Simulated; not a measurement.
With DFT-r²SCAN with PAW potentials, CoGe in the monoclinic phase (C2/m; Pearson symbol mS16) relaxes to a = 11.606 Å, b = 3.715 Å, c = 4.870 Å, β = 99.3°. Its formation energy from the elements is -0.048 eV/atom, with no fitted shifts.

Electronic character: metallic (no gap).

The workflow started from a Materials Project entry (that database holds measured and hypothetical structures alike); the Crystallography Open Database copy checked does not list it. Its standing as an ambient phase is unchecked. The r²SCAN relaxation kept the symmetry of its start; whether a distortion lowers the energy is not shown. No spin polarisation was allowed. The references are the lowest solids computed at this level, not always the standard phases. Scalar-relativistic: spin–orbit coupling is off unless named, which matters more the heavier the elements.

Potentials: the earlier of the program's two PAW sets. The files were generated under PBE; for other functionals the program regenerates the frozen cores, and for LDA and PBEsol the local potential too.
